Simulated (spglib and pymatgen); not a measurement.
# TiOs in Pm-3m

```cif
data_OsTi
_chemical_formula_sum 'Ti1 Os1'
_space_group_name_H-M_alt 'Pm-3m'
_space_group_IT_number 221
_space_group_name_Hall '-P 4 2 3'
_cell_length_a 3.08463
_cell_length_b 3.08463
_cell_length_c 3.08463
_cell_angle_alpha 90.000
_cell_angle_beta 90.000
_cell_angle_gamma 90.000
loop_
_atom_site_label
_atom_site_type_symbol
_atom_site_symmetry_multiplicity
_atom_site_Wyckoff_symbol
_atom_site_fract_x
_atom_site_fract_y
_atom_site_fract_z
_atom_site_occupancy
Ti1 Ti 1 b 0.50000 0.50000 0.50000 1
Os1 Os 1 a 0.00000 0.00000 0.00000 1
```

**Question.** Decompose the zone-centre vibrations into irreducible representations and say which are IR or Raman active.

**Answer.** Point group m-3m, 2 atoms in the primitive cell, 6 modes. Γ = 2T1u. Acoustic: T1u. IR active: T1u. Raman active: none. Silent: none. (Labels as in phonopy's character tables, standard setting.)

The structure is the DFT-relaxed one (GGA, GGA+U or r2SCAN) of Materials Project entry mp-291. By spglib and pymatgen, symprec 0.01 Å.
